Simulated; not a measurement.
# Data sheet: SiO$_{2}$ (DFT)

SiO$_{2}$:
```
CELL_PARAMETERS angstrom
      5.02842     0.00000     0.00000
      0.00000     5.02842     0.00000
      0.00000     0.00000     7.01050
ATOMIC_POSITIONS crystal
  Si 0.20197 0.20197 0.00000
  Si 0.29803 0.70197 0.75000
  Si 0.79803 0.79803 0.50000
  Si 0.70197 0.29803 0.25000
  O  0.60185 0.73960 0.67830
  O  0.76040 0.10185 0.42830
  O  0.39815 0.26040 0.17830
  O  0.23960 0.89815 0.92830
  O  0.10185 0.76040 0.57170
  O  0.26040 0.39815 0.82170
  O  0.89815 0.23960 0.07170
  O  0.73960 0.60185 0.32170
```

Space group P4_32_12 (No. 96); conventional cell a = b = 5.0284 Å, c = 7.0105 Å, α = β = γ = 90.00°.

Method: the unnamed program at the PBEsol level (PAW). Structure relaxed to zero pressure with the same functional. Other levels are named where they apply.

### Cell and energy

```json
{
  "volume_per_atom": "14.77 Å³",
  "density": "2.25 g/cm³",
  "Formation energy from the elements (no fitted shifts)": "-2.81 eV/atom"
}
```

### Electronic structure

```json
{
 "band_gap": "5.57 eV (direct)",
 "valence_band_maximum": "at Γ",
 "conduction_band_minimum": "at Γ",
 "electron_effective_mass": "0.54 mₑ (isotropic)",
 "hole_effective_mass": "1.6, 1.9, 1.9 mₑ (principal values)",
 "HSE06 gap on the PBEsol cell": "7.40 eV"
}
```

### Mechanics

```json
{
 "Bulk modulus (Birch–Murnaghan fit)": "13.2 GPa",
 "Pressure derivative B′": "3.3",
 "Elastic constants (relaxed ions, GPa)": "C11 = 52.2, C12 = 3.1, C13 = -8.1, C33 = 43.8, C44 = 70.3, C66 = 26.0",
 "mechanical_stability": "stable (all eigenvalues of C positive)",
 "hill_bulk_and_shear_moduli": "13.3 and 39.5 GPa",
 "Young's modulus": "59.6 GPa",
 "Poisson's ratio": "-0.25",
 "debye_temperature_from_the_elastic_constants": "543 K"
}
```

### Dielectric response

```json
{
  "Electronic dielectric constant ε∞ (DFPT)": "2.28 (xx = yy), 2.27 (zz)",
  "Born charges (a third of the trace)": "Si +3.34, O -1.67 e"
}
```

The first step of the workflow began from a Materials Project structure, measured or hypothetical; the Crystallography Open Database files this formula in space group No. 96, but the cells were not matched. It is not the phase usual at ambient conditions (space group No. 92, 152, 154). Symmetry was held in the PBEsol relaxation; its stability against distortions is not shown here. The references are the lowest solids computed at this level, not always the standard phases (solids in place of the gases).

Potentials: the earlier of the program's two PAW sets. The files were generated under PBE; for other functionals the program regenerates the frozen cores, and for LDA and PBEsol the local potential too.
